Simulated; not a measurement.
Below is a relaxed structure of Si3Ru4. The cell was found from a proposed guess, not taken from experiment.

Level of theory: DFT PBE, scalar-relativistic, plane waves, PAW. Cutoff 420 eV, Γ-centred mesh, Gaussian smearing, no spin polarisation.

```xyz
7
Lattice="-1.4561 1.4561 10.6128 1.4561 -1.4561 10.6128 1.4561 1.4561 -10.6128" Properties=species:S:1:pos:R:3 pbc="T T T"
Si    0.0000    0.0000    2.9911
Si    0.0000    0.0000   18.2344
Si    0.0000    0.0000    0.0000
Ru    0.0000    0.0000   12.0679
Ru    0.0000    0.0000    9.1577
Ru    0.0000    0.0000    6.2695
Ru    0.0000    0.0000   14.9561
```

The zero of energy is the elements' standard structures at the same level; no fitted shifts are applied.

(1) Find its symmetry and describe it.

(2) How far does it lie from the elements in energy?

(3) Is it a metal?

Answers

(1) I4/mmm (No. 139), with Si and Ru ordered on bcc sites. Conventional cell: a = 2.912 Å, c = 21.226 Å. Si on a site of symmetry 4mm is surrounded by 8 Ru at 2.46–2.57 Å and 5 Si at 2.91–2.99 Å; Si on a site of symmetry 4/mmm has 8 Ru at 2.52 Å and 6 Si at 2.91–2.99 Å; Ru on its first site has 8 Si at 2.52–2.57 Å and 6 Ru at 2.89–2.91 Å; Ru on its second site has 4 Si at 2.46 Å and 9 Ru at 2.82–2.91 Å.

(2) −0.51 eV/atom. Whether it is stable depends on the other phases of the system, which aren't compared here.

(3) Yes, bands cross the Fermi level on the 14×14×14 mesh.

The last run used a 14×14×14 mesh for its 7-atom cell and Gaussian smearing of 0.10 eV. A later test with randomly moved atoms came back to the same energy, though modes that don't fit the test's cell weren't probed.

Wall time of the runs with 7 atoms in the input, where recorded: PBE single point, 24 s; PBE cell relaxation (2 runs), 23 s to 2 min each. They ran on one thread of Intel Xeon Gold 6455B (Sapphire Rapids). Launch command: `dft run input.yaml --threads 1 --pin off --max-ram 2560MiB --backend cpu --events-out ev --progress --plain --runs-dir out`. Each time covers all that its run computed. The hosts were shared with other jobs. The program was a development build.
